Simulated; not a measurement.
Relaxed-ion elastic tensor of ReO$_{3}$ (ReO3 type, Pm-3m) in GPa (Voigt order), LDA (plane waves, PAW); density 7.54 g/cm³, 12.90 Å³ per atom.

```
 709  56.9  56.9   0.0   0.0   0.0
56.9   709  56.9   0.0   0.0   0.0
56.9  56.9   709   0.0   0.0   0.0
 0.0   0.0   0.0  70.5   0.0   0.0
 0.0   0.0   0.0   0.0  70.5   0.0
 0.0   0.0   0.0   0.0   0.0  70.5
```

Task: Is the crystal mechanically stable?

Result: Yes: the smallest eigenvalue of C is 70.5 GPa.

Task: Work out the Voigt, Reuss and Hill averages.

Result: K_V = 274, K_R = 274, K_H = 274; G_V = 173, G_R = 103, G_H = 138 GPa.

Task: Give Young's modulus, Poisson's ratio, Pugh's ratio and the universal anisotropy index.

Result: E = 9KG/(3K + G) = 354 GPa; ν = 0.28; K/G = 1.99 (ductile by the Pugh limit of 1.75); A_U = 5G_V/G_R + K_V/K_R − 6 = 3.41.

Task: Estimate the sound speeds and the Debye temperature.

Result: v_l = √((K + 4G/3)/ρ) = 7800 m/s, v_t = √(G/ρ) = 4270 m/s, mean 4770 m/s; Θ = (h/k)(3n/4πV)^(1/3) v_m = 605 K.

Task: Give the Zener ratio and Young's modulus along [100], [110] and [111].

Result: A = 2C44/(C11 − C12) = 0.22; 1/E = S11 − 2(S11 − S12 − S44/2)Γ with Γ = 0, 1/4, 1/3 gives 701, 238, 195 GPa.

Task: Solve the Christoffel equation for the three sound speeds along [100], [110], [111].

Result: Eigenvalues of C_ijkl n_j n_l equal ρv². In km/s, slowest first: [100] 3.06, 3.06, 9.70; [110] 3.06, 6.58, 7.76; [111] 5.65, 5.65, 6.99.

The LDA relaxation kept the symmetry of its start; of distortions, only those at the zone centre were tested. The run is not spin-polarised. With an odd number of electrons in the cell and no spin polarisation, the count alone makes it a metal. As this level gives no gap, shear constants depend on the k-mesh and smearing (Fermi–Dirac, 0.1 eV here). Spin–orbit coupling is left out wherever it is not named.

Potentials: the later of the program's two PAW sets.
